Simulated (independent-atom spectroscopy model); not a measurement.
## Electron backscattering and penetration of Dy₅Ga₃

Material: Dy₅Ga₃, density 8.354 g/cm³ (from a cell in the Crystallography Open Database). Monte Carlo simulation with 6000 electron tracks, free-atom Dirac elastic cross sections and the Joy-Luo stopping power; no straggling, secondaries or channelling.

Input settings:

```yaml
task: "sem"
elements: ["Dy", "Ga"]
counts: [5, 3]
density: 8.354   # g/cm^3
beam_energy: [5, 10, 25]   # keV
tilt: 30   # deg
```

Beam tilt 30° from the normal.

```csv
beam (keV),backscatter coefficient,mean exit energy / beam energy,depth holding 99 % of tracks (nm),median deposition depth (nm),radius holding 90 % of exits (nm)
5,0.46,0.75,140,38,70
10,0.44,0.76,390,110,200
25,0.47,0.77,1600,460,880
```

Run: 1.3 s of CPU time on 1 thread of Intel(R) Xeon(R) Processor @ 2.60GHz (shared host), peak memory 0.87 GiB.
